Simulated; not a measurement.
## How far is this In4Sb from the hull?

The calculation used an electronic-structure code, DFT PBE, scalar-relativistic, plane waves, PAW. All cells share a 420 eV cutoff and Γ-centred k meshes spaced at most about 0.3 Å⁻¹ (about 0.25 or finer for metals, 2π included). No spin polarisation.

Energies over the elements count from the elements' standard structures at the same level, with no fitted energy shifts.

All energies are static (0 K, no zero-point motion). Spin–orbit coupling, which can matter for Sb, is left out.

The competitors are the elements and 5 reference phases of this chemical system (from databases or known types: In2Sb, In3Sb, In5Sb3, InSb, InSb3), relaxed at the same level; other known phases may be missing.

The candidate was reached from: random cell.

```
In Sb
1.0
     4.44002   -5.22779    0.00000
     4.44002    5.22779    0.00000
     0.00000    0.00000    3.28240
In Sb
4 1
Cartesian
  1.5033 0.0000 1.6412
  7.3767 0.0000 1.6412
  2.2200 2.6139 0.0000
  2.2200 -2.6139 0.0000
  4.4400 0.0000 0.0000
```

**Question.** Is it stable, and against what?

**Answer.** Not stable. Its formation energy is 0.092 eV/atom. The lowest competing mixture at this composition is this:

| phase | space group | source | share of atoms | ΔE_f (eV/atom) |
| --- | --- | --- | --- | --- |
| In | - | element | 0.6000 | -0.0017 |
| InSb | F-43m (No. 216) | COD | 0.4000 | -0.128 |

The lowest database cell of In (-0.0017) lies slightly below the reference, hence the non-zero entry.

The mixture lies at -0.052 eV/atom, and the candidate lies 144 meV/atom above it. The candidate matches no cell in the subsets of the Crystallography Open Database and the Materials Project at hand. It is metastable at best. Whether it is a true minimum wasn't tested by phonons.
